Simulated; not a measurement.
A starting guess for BiB:

```yaml
crystal:
  lattice:
    - [1.87323, 1.08151, 3.20601]
    - [-1.87323, 1.08151, 3.20601]
    - [0.00000, -2.16301, 3.20601]
  atoms:
    - { symbol: B, position: [0.23760, 0.23760, 0.23760] }
    - { symbol: Bi, position: [0.76240, 0.76240, 0.76240] }
```

Task: What pressure and largest force component does DFT-r²SCAN with PAW potentials find here?

Result: -3.7 GPa and 0.13 eV/Å.

Task: Cell and atoms are relaxed under the start's symmetry. What changes?

Result: The volume shrinks by 7.0 % and the energy changes by -37 meV/atom; space group Fm-3m (from R3m). Structure at the end of this first relaxation, on a coarse k-mesh:
```yaml
crystal:
  lattice:
    - [1.85698, 1.07213, 3.03283]
    - [-1.85698, 1.07213, 3.03283]
    - [0.00000, -2.14426, 3.03283]
  atoms:
    - { symbol: B, position: [0.25000, 0.25000, 0.25000] }
    - { symbol: Bi, position: [0.75000, 0.75000, 0.75000] }
```

A made-up cell: these elements were put on the sites of a structure type; neither database checked (COD, Materials Project) lists it. Whether it is the stable phase at ambient conditions was not checked. Symmetry was held in the r²SCAN relaxation; its stability against distortions is not shown here. Scalar-relativistic: spin–orbit coupling is off unless named, which matters more the heavier the elements.

Potentials: the later of the program's two PAW sets.
